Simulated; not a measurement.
Bi₄Se₃:
```
CELL_PARAMETERS angstrom
      2.13613     1.23329    13.70282
     -2.13613     1.23329    13.70282
      0.00000    -2.46658    13.70282
ATOMIC_POSITIONS crystal
  Bi 0.14585 0.14585 0.14585
  Bi 0.85415 0.85415 0.85415
  Bi 0.28814 0.28814 0.28814
  Bi 0.71186 0.71186 0.71186
  Se 0.41499 0.41499 0.41499
  Se 0.58501 0.58501 0.58501
  Se 0.00000 0.00000 0.00000
```

Relaxed with r²SCAN+D4. Special points in fractions of this cell's reciprocal vectors: Γ (0.000, 0.000, 0.000); T (0.500, 0.500, 0.500); H2 (0.828, 0.172, 0.500); H0 (0.500, -0.172, 0.172); L (0.500, 0.000, 0.000); S0 (0.336, -0.336, 0.000); S2 (0.664, 0.000, 0.336); F (0.500, 0.000, 0.500).

Problem. List the band energies nearest the Fermi level at these points for r²SCAN+D4 in a plane-wave PAW code.

Solution. In eV from the Fermi level; about four levels below and three above (degenerate sets whole), none deeper than 8.9 eV; points with the same levels are listed once.

```json
[
 {"k": "Γ", "below": "-2.00 -0.70 -0.08 -0.08", "above": "0.73 0.76 0.76"},
 {"k": "T", "below": "-2.13 -0.60 -0.03 -0.03", "above": "0.38 0.64 0.64"},
 {"k": "H2", "below": "-2.40 -1.92 -1.60 -1.38", "above": "1.33 1.52 1.90"},
 {"k": "L", "below": "-2.37 -1.66 -1.56 -1.46", "above": "0.83 1.35 1.68"},
 {"k": "S0", "below": "-2.21 -2.13 -1.49 -1.46", "above": "1.37 1.47 1.99"},
 {"k": "F", "below": "-2.51 -2.31 -1.44 -0.86", "above": "0.24 1.43 2.18"}
]
```

Space group R-3m. The workflow started from an entry of the Crystallography Open Database (COD). Whether it is the stable phase at ambient conditions was not checked. The cell was relaxed with r²SCAN+D4 under the symmetry of its start; whether a distortion lowers the energy is not shown. On the 11 × 11 × 11 k-mesh a gap of 0.07 eV parts filled from empty bands; an overlap between the mesh points is not ruled out. Spin–orbit coupling is left out; it is strong in bismuth and would shift and split these levels markedly, so they do not settle whether the real crystal has a gap.

Potentials: the later of the program's two PAW sets.
